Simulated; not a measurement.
**Property card for CsCl**

CsCl (rock salt, space group No. 225), a = 6.8982 Å, b = 6.8982 Å, c = 6.8982 Å, α = 90.00°, β = 90.00°, γ = 90.00°; the cell used has 2 atoms.

Space group Fm-3m (No. 225), rock salt; conventional cell a = 6.8982 Å, b = 6.8982 Å, c = 6.8982 Å, α = 90.00°, β = 90.00°, γ = 90.00°.

Method: plane-wave PAW PBEsol. Structure relaxed to zero pressure with the same functional. Other levels are named where they apply.

Cell and energy:

- Volume per atom: 41.03 Å³
- Density: 3.41 g/cm³
- Formation energy from the elements (no fitted shifts): -1.97 eV/atom

Electronic structure:

Band gap: 4.89 eV (indirect)
Valence-band maximum: at X
Conduction-band minimum: at Γ
Smallest direct gap on the standard path: 4.94 eV
Electron effective mass: 0.40 mₑ (isotropic)
Electron effective mass with spin–orbit coupling: 0.40 mₑ (isotropic)
Hole effective mass: 0.69, 13, 13 mₑ (principal values)
Hole effective mass with spin–orbit coupling: 1.2, 1.2, 8.9 mₑ (principal values)
HSE06 gap on the PBEsol cell: 6.28 eV
Gap with spin–orbit coupling: 4.82 eV

Mechanics:

* **Bulk modulus (Birch–Murnaghan fit)**: 14.7 GPa
* **Pressure derivative B′**: 5.3

The workflow started from a Materials Project entry (that database holds measured and hypothetical structures alike); the Crystallography Open Database files this formula in space group No. 225, but the cells were not matched. It is not the phase usual at ambient conditions (space group No. 221). The PBEsol relaxation kept the symmetry of its start; its stability against distortions is not shown here. The references are the lowest solids computed at this level, not always the standard phases (solids in place of the gases). Spin–orbit coupling is left out wherever it is not named.

Potentials: the later of the program's two PAW sets.
